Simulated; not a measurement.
How far is this BSb2As3 from the hull?

These are results of an electronic-structure code, DFT PBE, scalar-relativistic, plane waves, PAW, not measurements. All cells share a 420 eV cutoff and Γ-centred k meshes spaced at most about 0.3 Å⁻¹ (about 0.25 or finer for metals, 2π included). No spin polarisation.

Formation energies are uncorrected and refer to the elements' standard structures at the same level.

Temperature and zero-point effects are left out. Spin–orbit coupling, which can matter for Sb, is left out. The reference form of As is held partly by dispersion forces, which this level lacks.

The competitors are the elements and 3 reference phases of this chemical system (from databases or known types: B6As, BAs, SbAs), relaxed at the same level; other known phases may be missing.

The candidate was reached from: random cell.

```
CELL_PARAMETERS angstrom
4.60979 0.00000 0.00000
-2.30489 3.99219 0.00000
0.00000 0.00000 9.65620
ATOMIC_POSITIONS crystal
B 0.00000 0.00000 0.00000
Sb 0.00000 0.00000 0.23364
Sb 0.00000 0.00000 0.76636
As 0.33333 0.66667 0.00000
As 0.66667 0.33333 0.00000
As 0.00000 0.00000 0.50000
```

Q: Is it stable, and against what?

A: Not stable. Its formation energy is 1.044 eV/atom. The lowest competing mixture at this composition is this:

| phase | space group | source | share of atoms | ΔE_f (eV/atom) |
| --- | --- | --- | --- | --- |
| As | - | element | 0.1389 | -0.0005 |
| B6As | R-3m (No. 166) | Materials Project | 0.1944 | -0.174 |
| SbAs | R3m (No. 160) | Materials Project | 0.6667 | -0.010 |

The lowest database cell of As (-0.0005) lies slightly below the reference, hence the non-zero entry.

The mixture lies at -0.041 eV/atom, and the candidate lies 1.08 eV/atom above it. The candidate matches no cell in the subsets of the Crystallography Open Database and the Materials Project at hand. A phase this far over the hull is unlikely to be made.
